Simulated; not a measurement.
Input file for the program:

Input:
```yaml
crystal:
  lattice:
    - [0.0, 2.715, 2.715]
    - [2.715, 0.0, 2.715]
    - [2.715, 2.715, 0.0]
  atoms:
    - { symbol: Si, position: [0.5, 0.5, 0.5] }
    - { symbol: Si, position: [0.75, 0.75, 0.75] }
kpoints:
  mp_grid: { grid: [8, 8, 8] }
hamiltonian:
  xc: r2scan
  dispersion: d4
  pseudopotentials: { kind: paw }
scf:
  occupations: { method: gaussian, width: 0.05 }
relax:
  f_tol: 0.02
  max_steps: 150
  cell: {}
output: { eigenvalues: true }
```

Output (shortened):

```
Pseudopotential: Si, paw, valence charge 4
Functional definition: r2SCAN
Crystal: 2 atoms, lattice volume = 40.026 Å³
Basis set: ecut = 500 eV, 965 PW (Γ), exchange–correlation on 120×120×120 points (64 copies of the dense FFT grid, shifted against one another)
Bands: 8, of which v1, the nominal top of the filled ones, is band 4 counted from 1 (3 counted from 0)
Symmetry: 48 space group operations
Space group: Fd-3m (ITA 227), of the structure as read, at distance tolerance 3.4e-5 Å
k-points: 29 of 512
SCF iter   1: F=—  HF=-1278.352134 eV  |F-HF|=—  |Δ(HF+E_count)|=         —  Δρ=3.17e-3  dr2=2.95e-3  dr2_τ=1.25e-2  ethr=1.77e-3  ⟨swp⟩=6.1  Hψ=2133  notcnv=0
preconditioner: auto → none
SCF iter   2: F=—  HF=-1278.367789 eV  |F-HF|=—  |Δ(HF+E_count)|=   1.57e-2  Δρ=1.87e-3  dr2=9.25e-4  dr2_τ=4.86e-6  ethr=3.69e-5  ⟨swp⟩=2.0  Hψ=695  notcnv=0
SCF iter   3: F=—  HF=-1278.367756 eV  |F-HF|=—  |Δ(HF+E_count)|=   3.34e-5  Δρ=2.56e-4  dr2=1.62e-5  dr2_τ=6.16e-7  ethr=1.16e-5  ⟨swp⟩=1.7  Hψ=277  notcnv=0
SCF iter   4: F=—  HF=-1278.367764 eV  |F-HF|=—  |Δ(HF+E_count)|=   8.44e-6  Δρ=4.92e-5  dr2=3.69e-7  dr2_τ=5.63e-9  ethr=2.02e-7  ⟨swp⟩=2.2  Hψ=345  notcnv=0
iter 5 did not close the SCF: its close was put off for the readings that it lacked (scf_convergence_deferred on its scf_iter line)
SCF iter   5: F=-1278.367765 eV  HF=-1278.367765 eV  |F-HF|=1.77e-8  |Δ(HF+E_count)|=   7.20e-7  Δρ=1.09e-5  dr2=2.42e-8  dr2_τ=2.11e-10  ethr=4.61e-9  ⟨swp⟩=2.0  Hψ=348  notcnv=0
SCF iter   6: F=-1278.367765 eV  HF=-1278.367765 eV  |F-HF|=2.00e-10  |Δ(HF+E_count)|=   1.99e-8  Δρ=1.27e-6  dr2=3.30e-10  dr2_τ=1.41e-12  ethr=3.03e-10  ⟨swp⟩=2.0  Hψ=830  notcnv=0
SCF 1 converged in 6 iterations: F = -1278.367765 eV  dr2 = 3.30e-10
relax step   1: F+E_penalty+E_count = -1278.36776477 eV  Δ(F+E_penalty+E_count) = +0.000e0 eV  max|allowed force component| = 4.626e-18 eV/Å  Δτ_max = 0.0000 Å  P = -0.050 GPa  Ω = 40.026 Å³  (6 SCF iters, dr2 threshold 1.00e-7 eV, accepted)
Crystal: 2 atoms, lattice volume = 40.026 Å³
iter 1 solved again at ethr=1.01e-7 eV; its pass at ethr=3.10e-3 eV (dr2=8.06e-6 eV) is discarded
SCF iter   1: F=—  HF=-1278.367766 eV  |F-HF|=—  |Δ(HF+E_count)|=         —  Δρ=1.45e-6  dr2=4.25e-10  dr2_τ=1.52e-12  ethr=1.01e-7  ⟨swp⟩=2.9  Hψ=2815  notcnv=0
preconditioner: auto → none
SCF iter   2: F=—  HF=-1278.367765 eV  |F-HF|=—  |Δ(HF+E_count)|=   1.23e-6  Δρ=6.07e-7  dr2=7.41e-11  dr2_τ=5.21e-13  ethr=5.31e-12  ⟨swp⟩=2.8  Hψ=395  notcnv=0
SCF iter   3: F=-1278.367765 eV  HF=-1278.367765 eV  |F-HF|=2.50e-12  |Δ(HF+E_count)|=  4.71e-11  Δρ=1.34e-7  dr2=3.79e-12  dr2_τ=3.86e-14  ethr=1.00e-12  ⟨swp⟩=7.3  Hψ=1315  notcnv=0
SCF 2 converged in 3 iterations: F = -1278.367765 eV  dr2 = 3.79e-12
relax step   2: F+E_penalty+E_count = -1278.36776477 eV  Δ(F+E_penalty+E_count) = -2.046e-11 eV  max|allowed force component| = 9.252e-18 eV/Å  Δτ_max = 0.0000 Å  P = -0.050 GPa  Ω = 40.026 Å³  stress off target by 4.95e-2 GPa  SCF on the basis re-selected at …
basis re-selected at this cell: Δ(F+E_penalty+E_count) = -2.046e-11 eV, ΔP = +0.000 GPa vs the last step
the relaxation is at rest under the 48 symmetry operations that the run kept from its start: a minimum is not shown …
SCF converged after 3 iterations
Stability not checked: this state was not tested for a lower state beside it, because too few of the mixer's solves of this state at the end of the SCF gave a …
Free energy (F): -1278.367765 eV
Harris-Foulkes:  -1278.367765 eV  (|F-HF|=2.50e-12)
Internal energy: -1278.367765 eV  (E = F + TS)
E sigma→0 (E₀):  -1278.367765 eV
Fermi energy:    6.558308 eV
--- Per-component energies (eV) ---
  E_band       = 6.901217
  E_kinetic    = 81.086863
  E_local      = -53.332614  (includes V_loc(G=0)·N_el)
  E_nonlocal   = 50.103263
  E_hartree    = 14.906496
  E_xc         = -103.133271
  E_vxc        = -99.651238  (∫ρ·V_xc dr)
  E_paw        = -1039.045906  (= ΣΔE_a)
  E_vpaw       = -5.014919  (= ΣTr[D̂ρ^β])
  E_aug_tail   = 0.000008  (compensation charges beyond the density's cutoff)
  E_vtau       = 3.896857  (kinetic-family band-sum trace: ∫τ·v_τ [+ j·A + Jᵃ·Aᵃ] dr)
  E_ewald      = -228.561273
  E_disp       = -0.238465  (pairwise vdW)
  E_core_change = -0.152866  (= ΣΔE_core)
  E_smearing   =  0.000000  (= −TS)
  E_closure    = 0.000000  (closes the sum)
  Σ components = -1278.367765   (vs F -1278.367765, Δ=0.00e0)
  [band-id]    e_kinetic+e_local+e_nonlocal+2·e_hartree+e_vxc+e_vpaw+e_augmentation_tail+e_vtau = 6.901211   (vs E_band 6.901217, Δ=-5.92e-6)
--- Forces (eV/Å), atoms counted from 1 ---
  atom   1  Si     0.00000000     0.00000000     0.00000000
  atom   2  Si     0.00000000     0.00000000     0.00000000
  max |Σ_I F_I| component: 4.39e-17 eV/Å
--- Stress (GPa, compression-positive) ---
       -0.049517       0.000000       0.000000
        0.000000      -0.049517       0.000000
        0.000000       0.000000      -0.049517
  P = ⅓ Tr σ = -0.0495 GPa (-0.495 kbar)
--- Band table (eV; the first three rows and the last of 29) ---
  k-point 0: bands = ["-6.3789", "6.1602", "6.1602", "6.1602", "8.9026", "8.9026", "8.9026", "10.1440"]
  k-point 1: bands = ["-6.1639", "4.5195", "5.8536", "5.8536", "8.9500", "9.3534", "9.3534", "11.4422"]
  k-point 2: bands = ["-5.5366", "2.0819", "5.3527", "5.3527", "8.5183", "9.9042", "9.9042", "13.7174"]
  k-point 28: bands = ["-1.8354", "-1.8354", "2.1257", "2.1257", "10.7480", "10.7480", "11.5757", "11.5757"]
--- Relaxed structure (1 steps of the walk, 1 accepted, 1 SCFs on fresh bases) ---
  F+E_penalty+E_count = -1278.36776477 eV   max|allowed force component| = 9.252e-18 eV/Å   (the final SCF, on the basis selected at the relaxed cell)
  cell:  # Å, volume = 40.0258 Å³
    - [0.0, 2.715, 2.715]
    - [2.715, 0.0, 2.715]
    - [2.715, 2.715, 0.0]
  atoms:
    - { symbol: Si, position: [0.5, 0.5, 0.5] }
    - { symbol: Si, position: [0.7500000000000001, 0.7500000000000001, 0.7500000000000001] }
```

Cost: very roughly 4 core-seconds on shared cores.

Symmetry was held in the r²SCAN+D4 relaxation.

Potentials: the later of the program's two PAW sets.

The program is a plane-wave DFT code.
